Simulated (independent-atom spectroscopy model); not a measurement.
# Data sheet for LiGaSi₂O₆ from an independent-atom model

Density 3.59 g/cm³ (from a DFT-relaxed cell); formula mass 229 g/mol; mass fractions Li 3.0 %, Ga 30.5 %, Si 24.5 %, O 42.0 %.

**X-ray fluorescence.** Calculated with the Sherman equation for a thick sample under monochromatic light: primary fluorescence only, ideal detector. Only a fixed set of main lines is modelled (Kα, Kβ; from Sc Lℓ, Lη, Lα, Lβ1-4,6,15, Lγ1-3; from Gd Mα and Mβ, which are rough), and Siegbahn partners within 80 eV are merged at their weighted mean. Lines under 1 keV or 0.3 % are left out.

Conditions: 15 keV photons, incidence 90°, take-off 30° from the surface.

```tsv
energy (keV)	assignment	relative intensity	depth (μm)
9.243	Ga Kα1,2	100.0	34
10.263	Ga Kβ1,3	16.8	40
```

The depth is the 1/e sampling depth of each line in this geometry.

**Electron-excited X-ray lines.** Calculated thin-foil intensities (RBEB ionisation, xraylib yields and rates) for an ideal detector. Only a fixed set of main lines is modelled (Kα, Kβ; from Sc Lℓ, Lη, Lα, Lβ1-4,6,15, Lγ1-3; from Gd Mα and Mβ, which are rough), and Siegbahn partners within 80 eV are merged at their weighted mean. Lines under 0.5 % are left out.

Conditions: 60 keV beam, spectrum up to 40 keV.

Peaks as energy (keV) (assignment, relative intensity): 0.525 (O Kα1,2, 100.0), 0.957 (Ga Lℓ, 1.6), 0.984 (Ga Lη, 0.64), 1.098 (Ga Lα1,2, 29.9), 1.125 (Ga Lβ1, 13.6), 1.193 (Ga Lβ3,4, 1.7), 1.740 (Si Kα1,2, 51.9), 1.836 (Si Kβ1,3, 1.4), 9.243 (Ga Kα1,2, 19.7), 10.263 (Ga Kβ1,3, 2.8).

**Electron mean free paths.** Computed with TPP-2M (inelastic) and free-atom Dirac partial waves (elastic, transport); the effective attenuation length for overlayers is L = λ(1 − 0.738 ω) with albedo ω = λ/(λ + λ_tr). The TPP-2M gap parameter is set to 0, which shortens the paths if the solid is an insulator. Both formulas are extrapolated above 2 keV.

TPP-2M valence count per formula unit: 48; free-electron plasmon energy 25.0 eV.

```
energy (eV)  inelastic λ (nm)  elastic (nm)  transport (nm)  albedo  attenuation length (nm)
        200             0.743         0.472            1.32   0.359                    0.546
        236             0.812         0.521            1.60   0.336                    0.611
        500              1.31         0.828            4.04   0.245                     1.07
        700              1.67          1.04            6.40   0.207                     1.41
       1200              2.51          1.52            14.0   0.152                     2.23
       3850              6.41          3.74            87.1   0.069                     6.09
       8000              11.8          6.87             293   0.039                     11.5
      10000              14.3          8.28             426   0.033                     14.0
```

**Photoelectron survey.** Peak areas are calculated for a homogeneous solid (computed cross sections, dipole angular factors, TPP-2M paths, tabulated binding energies of the elements, no chemical shifts). The TPP-2M gap parameter is set to 0, which shortens the paths if the solid is an insulator. Listed are full shells bound by more than 14 eV, with kinetic energy above 150 eV and area above 1 % of the strongest (a doublet is listed only if both partners pass the cuts on binding and kinetic energy, and then whole if its stronger partner passes 1 %); Auger lines and the 2s levels of N, O and F are left out, and shallow levels are bands in real solids.

Conditions: photon energy 1253.6 eV, 90° between source and analyser.

Peaks as binding energy (eV) (assignment, relative intensity): 18.7 (Ga 3d, 8.8), 99.2 (Si 2p3/2, 8.1), 99.8 (Si 2p1/2, 4.1), 100.0 (Ga 3p3/2, 15.0), 103.5 (Ga 3p1/2, 7.7), 149.7 (Si 2s, 13.9), 159.5 (Ga 3s, 7.6), 532.0 (O 1s, 100.0).
